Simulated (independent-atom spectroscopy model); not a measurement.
Calculated for a thin film: kinematic factor at the mean atomic weight, Rutherford cross section in the laboratory frame with L'Ecuyer screening, area = atoms × cross section. Energy loss, isotope splitting and nuclear resonances are left out, resolution is ideal, and atoms about as light as the ion give no peak. Conditions: 3 MeV ⁷Li ions, scattering angle 170°.

Task: Which composition gives this spectrum?

| energy (keV) | relative intensity |
| --- | --- |
| 1866 | 29.3 |
| 2042 | 41.6 |
| 2554 | 100.0 |

In this model the signal per atom, relative to the largest, is 0.147 for the peak at 1866, 0.208 for the peak at 2042, 1.00 for the peak at 2554.

A. YbCoGe₂
B. YbCo₂Ge₂
C. YbCo₆Ge₆
D. Yb₂Co₂Ge₃

Result: B. Assignments: 1866 Co, 2042 Ge, 2554 Yb. Intensity over signal per atom gives Co 29.3/0.147 ≈ 200, Ge 41.6/0.208 ≈ 200, Yb 100.0/1.00 ≈ 100, in the ratio 2 : 2 : 1.
